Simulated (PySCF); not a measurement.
## What different calculations give for HgI (SMILES [I][Hg], multiplicity 2)

**Molecular properties.** Dipole moment: 2.29 D (B3LYP/def2-TZVPD, PySCF) [1]. Dipole moment: 2.16 D (B3LYP/def2-TZVPD, PySCF) [2]. Dipole moment: 2.50 D (M06-2X/def2-TZVPD, PySCF) [2]. Dipole moment: 2.18 D (PBE/def2-TZVPD, PySCF) [1]. Dipole moment: 2.03 D (PBE/def2-TZVPD, PySCF) [2]. Mean static polarisability: 79.4 bohr³ (B3LYP/def2-TZVPD, PySCF) [1]. Mean static polarisability: 77.9 bohr³ (B3LYP/def2-TZVPD, PySCF) [2]. Mean static polarisability: 78.0 bohr³ (M06-2X/def2-TZVPD, PySCF) [2]. Mean static polarisability: 79.1 bohr³ (PBE/def2-TZVPD, PySCF) [1]. Mean static polarisability: 77.8 bohr³ (PBE/def2-TZVPD, PySCF) [2].

[1] gas phase, geometry B3LYP-D3(BJ)/def2-TZVP. [2] gas phase, geometry PBE0-D3(BJ)/def2-TZVP.

Each value carries the errors of the level beside it; levels differ from row to row.
